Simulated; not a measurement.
SiO2:
Space group P6₃/mmc (No. 194); a = b = 2.6244 Å, c = 11.6525 Å, α = β = 90.00°, γ = 120.00°

```
atom  site  symmetry       x       y       z
----  ----  --------  ------  ------  ------
Si      2c      -6m2  0.3333  0.6667  0.2500
O       4f       3m.  0.6667  0.3333  0.1567
```

Relaxed at zero pressure with PBE in a plane-wave PAW code.

Question: The volume is lowered by 9 % and shape and atoms relax at that volume. What pressure results, and how do the axes share the change?

Answer: 0.9 GPa; a -0.1 %, b -0.1 %, c -8.8 %; the energy rises by 2 meV/atom.

Question: The gap sampled on the k-mesh is 3.19 eV before. And after?

Answer: 3.15 eV.

Question: Give the new structure.

Answer: 
Space group P6₃/mmc (No. 194); a = b = 2.6210 Å, c = 10.6315 Å, α = β = 90.00°, γ = 120.00°

| atom | site | symmetry | x | y | z |
|---|---|---|---|---|---|
| Si | 2c | -6m2 | 0.3333 | 0.6667 | 0.2500 |
| O | 4f | 3m. | 0.6667 | 0.3333 | 0.1478 |

The phase is kept; no other phase was compared at this pressure.

Space group P6_3/mmc. The cell is a constructed one: a structure type filled with these elements; the Crystallography Open Database files this formula in space group No. 194, but the cells were not matched. It is not the phase usual at ambient conditions (space group No. 92, 152, 154). The PBE relaxation kept the symmetry of its start; its stability against distortions is not shown here. The volume moved by 58 % from the start of the relaxation. A crystal of weakly bound layers computed without a dispersion correction: the cell and the soft elastic constants depend strongly on that.

Potentials: the later of the program's two PAW sets.
